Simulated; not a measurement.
LaLuO₃ (cubic perovskite, Pm-3m) under volume change, DFT-LDA with PAW potentials, scaled uniformly.

| V (Å³/atom) | E − E(relaxed) (meV/atom) | P (GPa) | gap on the k-mesh (eV) |
|---|---|---|---|
| 13.037 | 70.0 | 18.90 | 1.03 |
| 13.467 | 29.3 | 11.56 | 1.16 |
| 13.897 | 7.0 | 5.32 | 1.27 |
| 14.326 | 0.0 | 0.01 | 1.37 |
| 14.756 | 6.2 | -4.51 | 1.47 |
| 15.186 | 23.5 | -8.35 | 1.53 |
| 15.616 | 50.5 | -11.62 | 1.53 |

### Question
What does a third-order Birch–Murnaghan fit give for V₀, B₀ and B′?

### Answer
V₀ = 14.33 Å³/atom, B₀ = 163 GPa, B′ = 4.4.

A made-up cell: these elements were put on the sites of a structure type; neither database checked (COD, Materials Project) lists it. Its standing as an ambient phase is unchecked. The LDA relaxation kept the symmetry of its start. At this level the phase is dynamically unstable (imaginary phonons). Scalar-relativistic: spin–orbit coupling is off unless named, which matters more the heavier the elements.

Potentials: the earlier of the program's two PAW sets. The files were generated under PBE; for other functionals the program regenerates the frozen cores, and for LDA and PBEsol the local potential too.
